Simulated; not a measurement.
In2O3:
```cif
data_In12O18
_chemical_formula_sum 'In12 O18'
_space_group_name_H-M_alt 'R-3c :H'
_space_group_IT_number 167
_space_group_name_Hall '-R 3 2"c'
_cell_length_a 5.51272
_cell_length_b 5.51272
_cell_length_c 14.53407
_cell_angle_alpha 90.000
_cell_angle_beta 90.000
_cell_angle_gamma 120.000
loop_
_atom_site_label
_atom_site_type_symbol
_atom_site_symmetry_multiplicity
_atom_site_Wyckoff_symbol
_atom_site_fract_x
_atom_site_fract_y
_atom_site_fract_z
_atom_site_occupancy
In1 In 12 c 0.00000 0.00000 0.14255 1
O1 O 18 e 0.29580 0.29580 0.25000 1
```
(The calculation used a cell of 10 atoms; values per cell refer to that cell.)

Relaxed with PBEsol.

Problem. Give the optical modes at the zone centre with their infrared activity from DFPT, PBEsol (plane waves, PAW).

Solution. Transverse frequencies, without the LO–TO term; a row sums one degenerate level.

```csv
ω (cm⁻¹),degeneracy,IR ((D/Å)²/amu),activity,symmetry
122,1,0.00,IR-inactive,A2g
156,1,0.00,IR-inactive,A1g
165,2,0.00,IR-inactive,Eu
168,2,0.00,IR-inactive,Eg
213,2,0.00,IR-inactive,Eg
232,1,0.00,IR-inactive,A1u
255,1,34.01,IR,A2u
262,2,0.00,IR-inactive,Eg
286,2,30.72,IR,Eu
367,1,0.00,IR-inactive,A2g
370,2,0.00,IR-inactive,Eg
414,2,74.96,IR,Eu
467,2,3.27,IR,Eu
470,1,18.64,IR,A2u
483,1,0.00,IR-inactive,A1g
531,1,0.00,IR-inactive,A1u
565,2,0.00,IR-inactive,Eg
589,1,0.00,IR-inactive,A2g
```

Problem. How high does the top mode go among those that the LO–TO term moves?

Solution. 574 cm⁻¹ for q along x, 574 cm⁻¹ for q along y, 575 cm⁻¹ for q along z.

The first step of the workflow began from a Materials Project structure, measured or hypothetical; the Crystallography Open Database files this formula in space group No. 167, but the cells were not matched. It is not the phase usual at ambient conditions (space group No. 206). The cell was relaxed with PBEsol under the symmetry of its start; whether a distortion lowers the energy is not shown.

Potentials: the earlier of the program's two PAW sets. The files were generated under PBE; for other functionals the program regenerates the frozen cores, and for LDA and PBEsol the local potential too.
